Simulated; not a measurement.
# Gd and Y sharing the Gd sites of GdSnGe

Level of theory: PBE, collinear spin where a start has a moment, scalar-relativistic; plane waves to 420 eV (PAW set soft_2), k-mesh 4×4×4.

End member GdSnGe, relaxed:

```xyz
12
Lattice="4.3349 0.0000 -4.0807 4.3349 0.0000 4.0807 2.1675 -8.3341 0.0000" Properties=species:S:1:pos:R:3 pbc="T T T"
Gd    4.3349   -6.7610    1.0202
Gd    8.6699   -6.7610    1.0202
Gd    6.5024   -1.5731   -1.0202
Gd    2.1675   -1.5731   -1.0202
Ge    4.3349   -0.8597    1.0202
Ge    4.3349   -0.8597   -3.0605
Ge    6.5024   -7.4744   -1.0202
Ge    6.5024   -7.4744    3.0605
Sn    6.5024   -4.3046   -3.0605
Sn    6.5024   -4.3046    1.0202
Sn    4.3349   -4.0294    3.0605
Sn    4.3349   -4.0294   -1.0202
```

The end members, relaxed in this structure: Gd: 24.57 Å³ an atom; Y: 24.00 Å³ an atom. The 4 Gd sites of a small cell are then shared in one or more ways, and cell and atoms relax.

Problem. Do the two mix?

Solution. 

| sites taken | mixing energy (meV a mixed site) | volume (Å³ an atom) | volume over the mean of the ends (%) | moment (μB) |
| --- | --- | --- | --- | --- |
| 2 Gd, 2 Y | -9.7 | 24.44 | 0.6 | 14.1 |
| 2 Gd, 2 Y | -7.4 | 24.42 | 0.6 | 14.0 |
| 3 Gd, 1 Y | -8.1 | 24.56 | 0.5 | 21.0 |

Mixing costs or gains less than 20 meV a site, which is within the noise of k mesh and relaxation, so the sign isn't settled. Ideal mixing entropy is worth up to 18 meV a site at 300 K and 60 meV at 1000 K, so the crystal should mix when hot.

One relaxed mixed cell (GdYSn2Ge2):

```
mixed
1.0
     4.2513    0.0019   -4.0787
     4.2515    0.0017    4.0789
     2.1222   -8.4500    0.0002
Gd Y Ge Sn
2 2 4 4
Direct
  0.1733 0.4221 0.8096
  0.8273 0.5779 0.1883
  0.6719 0.9230 0.8101
  0.3286 0.0773 0.1875
  0.3500 0.5999 0.1003
  0.8499 0.1000 0.1002
  0.6507 0.4004 0.8970
  0.1504 0.9002 0.8976
  0.9926 0.2438 0.5222
  0.4961 0.7446 0.5225
  0.0079 0.7563 0.4755
  0.5042 0.2555 0.4753
```

Caveats: Gd without a U keeps its half-filled shell, but its 4f levels lie too near the Fermi level; open f or d shells may hold a state above the lowest; a small cell repeats its arrangement periodically, so this isn't a truly random crystal; the end members kept the symmetry of the structure while the mixed cells were free to distort, which can lower these; an end member made by putting another element on the site need not exist, and other phases weren't compared.

Wall time of the runs, where recorded: PBE single point (2 runs, 12 atoms), 5.8 to 40 s each; PBE cell relaxation (5 runs, 6 to 12 atoms), 48 s to 10 min each. They ran on 8 threads of Arm Neoverse V1. Launch command: `dft run input.yaml --threads 8 --pin off --max-ram 14336MiB --backend cpu --events-out ev --progress --plain --runs-dir out`. Each time covers all that its run computed. The hosts were shared with other jobs. The program was a development build.
